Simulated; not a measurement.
NbO (Pm-3m), relaxed with PBE (plane waves, PAW): a = b = c = 4.234 Å, α = β = γ = 90.00°.

| Item | Result |
|---|---|
| ΔH_f (eV/atom) | -2.00 |

Q: The same phase is relaxed and computed with r²SCAN in the same code. What are the cell and these values now?

A: a = b = c = 4.2171 Å, α = β = γ = 90.00°.

- ΔH_f (eV/atom) = -2.20

Standing as an ambient phase not checked: NbO, Pm-3m (Nb on 3c, O on 3d). All cells were relaxed under the symmetry of their starts (and spin orders); stability against distortions was not tested throughout. Rows with no word on spin ran without spin polarisation. Spin–orbit coupling is left out wherever it is not named.

Potentials: the later of the program's two PAW sets.

The program is a plane-wave DFT code.

Formation energies count from the lowest solids of the elements computed at the same level, not from gases.
